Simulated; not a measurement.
Cs2NaScCl6, in the lowest among the structures calculated here: Fm-3m (No. 225), cF40; a = b = c = 10.4177 Å, α = β = γ = 90.00°; Cs 8c (0.250, 0.250, 0.250); Na 4b (0.500, 0.500, 0.500); Sc 4a (0.000, 0.000, 0.000); Cl 24e (0.000, 0.000, 0.237). The numbers are results of PBEsol (plane waves to 420 eV, PAW, scalar-relativistic), not measurements. Element references, the lowest calculated here: Cs (Im-3m), Sc (P6₃/mmc), Na (P6₃/mmc, not the ambient form), Cl (Cmce); gases are represented by their molecular solids.

Problem. Predict the formation energy of this Fm-3m form of Cs2NaScCl6 from the elements from PBEsol.

Solution. -2.09 eV/atom.

Static energies, no anion corrections, no zero-point energy. Values are rounded to 0.01 eV/atom. The compounds carry no spin polarisation.
